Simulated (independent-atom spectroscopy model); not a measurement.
Calculated thin-foil intensities (RBEB ionisation, xraylib yields and rates) for an ideal detector. Only a fixed set of main lines is modelled (Kα, Kβ; from Sc Lℓ, Lη, Lα, Lβ1-4,6,15, Lγ1-3; from Gd Mα and Mβ, which are rough), and Siegbahn partners within 80 eV are merged at their weighted mean. Lines under 0.5 % are left out. Conditions: 300 keV beam, spectrum up to 20 keV.

Task: Which composition gives this spectrum?

```tsv
energy (keV)	relative intensity
1.645	46.8
1.699	13.8
2.307	100.0
2.464	6.2
3.954	2.0
4.331	0.63
4.465	50.8
4.827	22.7
4.897	9.0
5.157	8.0
5.531	3.7
5.804	2.1
6.960	1.2
7.893	27.2
8.905	2.2
9.023	11.7
9.163	2.9
9.346	4.7
10.516	2.1
10.866	1.3
```

In this model the signal per atom, relative to the largest, is 1.00 for the peak at 1.645, 0.535 for the peak at 2.307, 0.543 for the peak at 4.465.

A. Ba₆Hf₅S₁₆
B. Ba₂HfS₄
C. BaHfS₃
D. Ba₄Hf₃S₁₀

Result: B. Assignments: 1.645 Hf Mα1,2, 1.699 Hf Mβ, 2.307 S Kα1,2, 2.464 S Kβ1,3, 3.954 Ba Lℓ, 4.331 Ba Lη, 4.465 Ba Lα1,2, 4.827 Ba Lβ1, 4.897 Ba Lβ3,4, 5.157 Ba Lβ2,15, 5.531 Ba Lγ1, 5.804 Ba Lγ2,3, 6.960 Hf Lℓ, 7.893 Hf Lα1,2, 8.905 Hf Lβ4, 9.023 Hf Lβ1, 9.163 Hf Lβ3, 9.346 Hf Lβ2,15, 10.516 Hf Lγ1, 10.866 Hf Lγ2,3. Intensity over signal per atom gives Hf 46.8/1.00 ≈ 47, S 100.0/0.535 ≈ 190, Ba 50.8/0.543 ≈ 94, in the ratio 1 : 4 : 2.
